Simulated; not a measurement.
CdIn2S4 (spinel, space group No. 227) at seven volumes, DFT-LDA with PAW potentials, atoms relaxed at each in a fixed cubic cell. One row is withheld.

```csv
V (Å³/atom),P (GPa),gap on the k-mesh (eV)
20.159,9.28,1.79
20.824,5.64,1.59
21.488,?,?
22.153,0.00,1.21
22.817,-2.17,1.03
23.482,-3.99,0.87
24.147,-5.53,0.72
```

Problem. Fit the shown pressures and predict the withheld one.

Solution. Third-order Birch–Murnaghan: P = (3/2)B₀(x^(7/2) − x^(5/2))[1 + (3/4)(B′ − 4)(x − 1)] with x = (V₀/V)^(2/3). Least squares on the six rows gives V₀ = 22.153 Å³/atom, B₀ = 78.65 GPa, B′ = 4.74. At V = 21.488, x = 1.0205 and P = 2.58 GPa. The run itself gave 2.58 GPa.

Problem. Do the same for the gap.

Solution. A parabola in y = ln(V/V₀) gives E_g = 1.21 + (-5.9)y + (3)y² eV; at y = -0.0305 that is 1.39 eV. The run gave 1.39 eV.

Space group Fd-3m (spinel). The LDA relaxation kept the symmetry of its start. Scalar-relativistic: spin–orbit coupling is off unless named, which matters more the heavier the elements.

Potentials: the later of the program's two PAW sets.
